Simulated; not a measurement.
Input file for the program:

Input:
```yaml
crystal:
  lattice:
    - [3.5930933659, 0.0, 0.0]
    - [-1.7965466829, 3.111710133, 0.0]
    - [0.0, 0.0, 38.0]
  periodic: [true, true, false]
  atoms:
    - { symbol: S, position: [0.6666666667, 0.3333333333, 0.4224620132] }
    - { symbol: Ga, position: [0.0, 0.0, 0.4497823426] }
    - { symbol: S, position: [0.0, 0.0, 0.5073302309] }
    - { symbol: Ga, position: [0.3333333333, 0.6666666667, 0.5478869422] }
    - { symbol: S, position: [0.6666666667, 0.3333333333, 0.5775379868] }
kpoints:
  mp_grid: { grid: [12, 12, 1] }
hamiltonian:
  xc: r2scan
  dispersion: d4
  pseudopotentials: { kind: paw }
scf:
  occupations: { method: gaussian, width: 0.01 }
relax:
  f_tol: 0.002
  max_steps: 80
  cell: { stress_2d_tol: 0.01 }
output:
  eigenvalues: true
```

Output (shortened):

```
Pseudopotential: S, paw, valence charge 6
Pseudopotential: Ga, paw, valence charge 13
Functional definition: r2SCAN
Crystal: 5 atoms, lattice volume = 424.865 Å³
Basis set: ecut = 500 eV, 10903 PW (Γ), exchange–correlation on 108×108×1152 points (64 copies of the dense FFT grid, shifted against one another)
Bands: 27, of which v1, the nominal top of the filled ones, is band 22 counted from 1 (21 counted from 0)
Symmetry: 6 space group operations
Space group: P3m1 (ITA 156), of the structure as read, at distance tolerance 7.5e-5 Å
k-points: 19 of 144 (time reversal used)
SCF iter   1: F=—  HF=-10302.123452 eV  |F-HF|=—  |Δ(HF+E_count)|=         —  Δρ=4.33e-3  dr2=6.47e-2  dr2_τ=2.52e-2  ethr=1.77e-3  ⟨swp⟩=14.6  Hψ=4179  notcnv=0
preconditioner: auto → Resta (q_TF=auto, 1.870 Å⁻¹)
SCF iter   2: F=—  HF=-10302.170723 eV  |F-HF|=—  |Δ(HF+E_count)|=   4.73e-2  Δρ=1.81e-3  dr2=8.18e-2  dr2_τ=7.43e-4  ethr=1.47e-4  ⟨swp⟩=4.6  Hψ=1326  notcnv=0  defer=19
SCF iter   3: F=—  HF=-10302.164891 eV  |F-HF|=—  |Δ(HF+E_count)|=   5.83e-3  Δρ=1.37e-3  dr2=2.96e-2  dr2_τ=2.17e-4  ethr=1.47e-4  ⟨swp⟩=4.8  Hψ=1105  notcnv=0  defer=19
SCF iter   4: F=—  HF=-10302.162279 eV  |F-HF|=—  |Δ(HF+E_count)|=   2.61e-3  Δρ=8.21e-4  dr2=1.86e-3  dr2_τ=2.12e-5  ethr=6.73e-5  ⟨swp⟩=3.6  Hψ=1011  notcnv=0  defer=19
SCF iter   5: F=—  HF=-10302.162301 eV  |F-HF|=—  |Δ(HF+E_count)|=   2.23e-5  Δρ=2.94e-4  dr2=2.27e-4  dr2_τ=4.62e-6  ethr=4.24e-6  ⟨swp⟩=3.9  Hψ=1056  notcnv=0  defer=19
SCF iter   6: F=—  HF=-10302.162288 eV  |F-HF|=—  |Δ(HF+E_count)|=   1.27e-5  Δρ=5.38e-5  dr2=1.53e-5  dr2_τ=5.11e-7  ethr=5.16e-7  ⟨swp⟩=2.9  Hψ=1175  notcnv=0  defer=19
SCF iter   7: F=—  HF=-10302.162355 eV  |F-HF|=—  |Δ(HF+E_count)|=   6.71e-5  Δρ=1.69e-5  dr2=1.73e-6  dr2_τ=4.49e-8  ethr=3.48e-8  ⟨swp⟩=3.4  Hψ=1201  notcnv=0  defer=19
SCF iter   8: F=—  HF=-10302.162356 eV  |F-HF|=—  |Δ(HF+E_count)|=   4.16e-7  Δρ=5.61e-6  dr2=1.49e-7  dr2_τ=6.34e-9  ethr=3.92e-9  ⟨swp⟩=2.6  Hψ=880  notcnv=0  defer=19
SCF iter   9: F=-10302.162356 eV  HF=-10302.162356 eV  |F-HF|=2.93e-8  |Δ(HF+E_count)|=   1.10e-7  Δρ=2.06e-6  dr2=1.68e-8  dr2_τ=7.99e-10  ethr=2.27e-10  ⟨swp⟩=16.5  Hψ=3204  notcnv=0
SCF 1 converged in 9 iterations: F = -10302.162356 eV  dr2 = 1.68e-8
relax step   1: F+E_penalty+E_count = -10302.16235604 eV  Δ(F+E_penalty+E_count) = +0.000e0 eV  max|allowed force component| = 4.893e-3 eV/Å  Δτ_max = 0.0000 Å  P = +0.005 N/m  Ω = 424.865 Å³  fix = [c, alpha, beta]  reactions: c +0.000 N/m  (9 SCF iters, dr2 …
Crystal: 5 atoms, lattice volume = 424.862 Å³
iter 1 solved again at ethr=1.44e-8 eV; its pass at ethr=3.10e-3 eV (dr2=6.35e-6 eV) is discarded
SCF iter   1: F=—  HF=-10302.162287 eV  |F-HF|=—  |Δ(HF+E_count)|=         —  Δρ=2.54e-5  dr2=6.22e-6  dr2_τ=2.32e-6  ethr=1.44e-8  ⟨swp⟩=2.2  Hψ=3254  notcnv=0
preconditioner: auto → Resta (q_TF=auto, 1.870 Å⁻¹)
SCF iter   2: F=—  HF=-10302.162289 eV  |F-HF|=—  |Δ(HF+E_count)|=   2.56e-6  Δρ=2.04e-5  dr2=1.31e-5  dr2_τ=1.06e-7  ethr=1.41e-8  ⟨swp⟩=3.2  Hψ=815  notcnv=0
SCF iter   3: F=—  HF=-10302.162292 eV  |F-HF|=—  |Δ(HF+E_count)|=   2.85e-6  Δρ=1.27e-5  dr2=3.03e-7  dr2_τ=5.88e-9  ethr=1.41e-8  ⟨swp⟩=2.4  Hψ=639  notcnv=0
SCF iter   4: F=—  HF=-10302.162357 eV  |F-HF|=—  |Δ(HF+E_count)|=   6.51e-5  Δρ=4.63e-6  dr2=5.81e-8  dr2_τ=1.89e-9  ethr=6.88e-10  ⟨swp⟩=3.0  Hψ=1029  notcnv=0
SCF iter   5: F=—  HF=-10302.162357 eV  |F-HF|=—  |Δ(HF+E_count)|=   1.48e-8  Δρ=8.48e-7  dr2=8.95e-9  dr2_τ=2.18e-10  ethr=1.32e-10  ⟨swp⟩=3.2  Hψ=1024  notcnv=0
SCF iter   6: F=-10302.162357 eV  HF=-10302.162357 eV  |F-HF|=7.09e-10  |Δ(HF+E_count)|=  1.16e-10  Δρ=4.33e-7  dr2=4.16e-10  dr2_τ=1.36e-11  ethr=3.40e-12  ⟨swp⟩=6.5  Hψ=3284  notcnv=0
SCF 2 converged in 6 iterations: F = -10302.162357 eV  dr2 = 4.16e-10
relax step   2: F+E_penalty+E_count = -10302.16235726 eV  Δ(F+E_penalty+E_count) = -1.218e-6 eV  max|allowed force component| = 1.640e-3 eV/Å  Δτ_max = 0.0004 Å  P = +0.002 N/m  Ω = 424.862 Å³  energy of the carried Pulay correction = +1.832e-7 eV  fix = [c, …
Crystal: 5 atoms, lattice volume = 424.862 Å³
iter 1 solved again at ethr=2.33e-7 eV; its pass at ethr=3.10e-3 eV (dr2=1.02e-4 eV) is discarded
SCF iter   1: F=—  HF=-10302.162286 eV  |F-HF|=—  |Δ(HF+E_count)|=         —  Δρ=1.24e-6  dr2=5.21e-9  dr2_τ=4.10e-10  ethr=2.33e-7  ⟨swp⟩=5.1  Hψ=6118  notcnv=0
preconditioner: auto → Resta (q_TF=auto, 1.870 Å⁻¹)
SCF iter   2: F=—  HF=-10302.162357 eV  |F-HF|=—  |Δ(HF+E_count)|=   7.07e-5  Δρ=7.37e-7  dr2=7.76e-9  dr2_τ=4.21e-10  ethr=1.18e-11  ⟨swp⟩=5.4  Hψ=2208  notcnv=0
SCF iter   3: F=—  HF=-10302.162357 eV  |F-HF|=—  |Δ(HF+E_count)|=   1.03e-9  Δρ=4.75e-7  dr2=1.37e-9  dr2_τ=8.50e-11  ethr=1.18e-11  ⟨swp⟩=2.7  Hψ=803  notcnv=0
SCF iter   4: F=—  HF=-10302.162357 eV  |F-HF|=—  |Δ(HF+E_count)|=  1.60e-10  Δρ=3.59e-7  dr2=6.61e-10  dr2_τ=3.22e-11  ethr=3.12e-12  ⟨swp⟩=2.5  Hψ=710  notcnv=0
SCF iter   5: F=—  HF=-10302.162357 eV  |F-HF|=—  |Δ(HF+E_count)|=  2.78e-10  Δρ=1.06e-7  dr2=5.64e-11  dr2_τ=1.22e-12  ethr=1.50e-12  ⟨swp⟩=2.5  Hψ=804  notcnv=0
SCF iter   6: F=—  HF=-10302.162357 eV  |F-HF|=—  |Δ(HF+E_count)|=  5.46e-12  Δρ=4.64e-8  dr2=1.06e-11  dr2_τ=7.40e-13  ethr=1.28e-13 (applied; sched 1.00e-12)  ⟨swp⟩=2.9  Hψ=1198  notcnv=0
SCF iter   7: F=—  HF=-10302.162357 eV  |F-HF|=—  |Δ(HF+E_count)|=  7.28e-12  Δρ=2.85e-8  dr2=4.15e-12  dr2_τ=2.34e-13  ethr=2.42e-14 (applied; sched 1.00e-12)  ⟨swp⟩=2.6  Hψ=904  notcnv=0
SCF iter   8: F=—  HF=-10302.162357 eV  |F-HF|=—  |Δ(HF+E_count)|=  5.82e-11  Δρ=1.54e-8  dr2=9.62e-13  dr2_τ=6.07e-14  ethr=9.44e-15 (applied; sched 1.00e-12)  ⟨swp⟩=2.5  Hψ=819  notcnv=0
SCF iter   9: F=-10302.162357 eV  HF=-10302.162357 eV  |F-HF|=8.91e-11  |Δ(HF+E_count)|=  1.24e-10  Δρ=8.36e-9  dr2=2.69e-13  dr2_τ=1.89e-14  ethr=1.00e-12  ⟨swp⟩=6.7  Hψ=2560  notcnv=0
SCF 3 converged in 9 iterations: F = -10302.162357 eV  dr2 = 2.69e-13
relax step   3: F+E_penalty+E_count = -10302.16235686 eV  Δ(F+E_penalty+E_count) = +4.003e-7 eV  max|allowed force component| = 1.643e-3 eV/Å  Δτ_max = 0.0000 Å  P = +0.002 N/m  Ω = 424.862 Å³  fix = [c, alpha, beta]  reactions: c +0.000 N/m  stress off …
basis re-selected at this cell: Δ(F+E_penalty+E_count) = +4.003e-7 eV, ΔP =  0.000 N/m vs the last step
the relaxation is at rest under the 6 symmetry operations that the run kept from its start: a minimum is not shown …
SCF converged after 9 iterations
Free energy (F): -10302.162357 eV
Harris-Foulkes:  -10302.162357 eV  (|F-HF|=8.91e-11)
Internal energy: -10302.162357 eV  (E = F + TS)
E sigma→0 (E₀):  -10302.162357 eV
Fermi energy:    -5.238430 eV
--- Per-component energies (eV) ---
  E_band       = -712.940243
  E_kinetic    = 550.231616
  E_local      = -114416.314714  (includes V_loc(G=0)·N_el)
  E_nonlocal   = 945.677730
  E_hartree    = 56733.420064
  E_xc         = -398.166158
  E_vxc        = -400.061628  (∫ρ·V_xc dr)
  E_paw        = -5844.073989  (= ΣΔE_a)
  E_vpaw       = -878.753792  (= ΣTr[D̂ρ^β])
  E_aug_tail   = -0.000082  (compensation charges beyond the density's cutoff)
  E_vtau       = 19.440473  (kinetic-family band-sum trace: ∫τ·v_τ [+ j·A + Jᵃ·Aᵃ] dr)
  E_ewald      = 52129.233424
  E_disp       = -0.534808  (pairwise vdW)
  E_core_change = -1.635440  (= ΣΔE_core)
  E_smearing   =  0.000000  (= −TS)
  E_closure    = 0.000000  (closes the sum)
  Σ components = -10302.162357   (vs F -10302.162357, Δ=0.00e0)
  [band-id]    e_kinetic+e_local+e_nonlocal+2·e_hartree+e_vxc+e_vpaw+e_augmentation_tail+e_vtau = -712.940267   (vs E_band -712.940243, Δ=-2.46e-5)
--- Forces (eV/Å), atoms counted from 1 ---
  atom   1  S      0.00000000     0.00000000    -0.00004607
  atom   2  Ga     0.00000000     0.00000000     0.00106320
  atom   3  S      0.00000000     0.00000000     0.00030353
  atom   4  Ga     0.00000000     0.00000000     0.00031976
  atom   5  S      0.00000000     0.00000000    -0.00164395
  max |Σ_I F_I| component: 3.53e-6 eV/Å
--- 2D stress c σ (N/m, compression-positive) ---
        0.001621       0.000000       0.000000
        0.000000       0.001621       0.000000
        0.000000       0.000000       0.000000
  P = ½ c Tr σ = 0.0016 N/m
--- Band table (eV; the first three rows and the last of 19) ---
  k-point 0: bands = ["-22.0835", "-21.9030", "-21.9030", "-21.7682", "-21.7682", "-21.3676", "-20.9022", "-20.8784", "-20.8784", "-20.7644", "-20.7644", "-20.1883", "-18.7194", "-12.7494", "-9.8746", "-8.2860", "-8.2860", "-7.4433", "-6.6662", "-6.6662", …
  k-point 1: bands = ["-22.0896", "-21.9318", "-21.8989", "-21.7754", "-21.7681", "-21.2513", "-20.9289", "-20.8755", "-20.8591", "-20.7670", "-20.7633", "-20.1238", "-18.6515", "-12.7067", "-9.8930", "-8.7792", "-8.4015", "-7.5294", "-7.2375", "-6.9835", …
  k-point 2: bands = ["-22.1161", "-21.9683", "-21.8878", "-21.7851", "-21.7674", "-21.0001", "-20.9496", "-20.8683", "-20.8254", "-20.7715", "-20.7591", "-19.9272", "-18.4686", "-12.6168", "-10.1308", "-9.6674", "-8.6902", "-8.4733", "-7.5472", "-7.4274", …
  k-point 18: bands = ["-22.2386", "-21.9615", "-21.8612", "-21.7855", "-21.7781", "-21.1061", "-20.9649", "-20.7662", "-20.7617", "-20.7588", "-19.1767", "-18.4561", "-17.7190", "-13.6143", "-12.6450", "-11.5076", "-10.8109", "-9.9038", "-9.2257", "-8.8992", …
  ° read free of the cell's end (the report's vacuum.weakly_bound_levels)
--- Relaxed structure (2 steps of the walk, 2 accepted, 1 SCFs on fresh bases) ---
  F+E_penalty+E_count = -10302.16235686 eV   max|allowed force component| = 1.643e-3 eV/Å   (the final SCF, on the basis selected at the relaxed cell)
  cell:  # Å, volume = 424.8623 Å³
    - [3.5930806314079873, -2.8867528988778256e-11, -6.073879438667753e-87]
    - [-1.7965403156789936, 3.111699104659581, -2.241572894012803e-86]
    - [-6.4236410016573905e-86, -3.108263198408676e-85, 38.0]
  atoms:
    - { symbol: S, position: [0.6666666666666665, 0.33333333333333337, 0.42245378111550413] }
    - { symbol: Ga, position: [-2.3685677743803297e-17, -1.4802636960709443e-17, 0.44977678166035545] }
    - { symbol: S, position: [-2.3685989189313776e-17, -1.4802522963740712e-17, 0.507322787189752] }
    - { symbol: Ga, position: [0.3333333333333333, 0.6666666666666669, 0.5478985398375366] }
    - { symbol: S, position: [0.6666666666666665, 0.33333333333333337, 0.5775476258968517] }
```

Cost: roughly 4 core-minutes on shared cores.

The layer was typed in or built on a layer type; whether it exists free-standing was not checked. Symmetry was held in the r²SCAN+D4 relaxation; its stability against distortions is not shown here. Scalar-relativistic: spin–orbit coupling is off unless named, which matters more the heavier the elements.

Potentials: the later of the program's two PAW sets.

The program is a plane-wave DFT code.
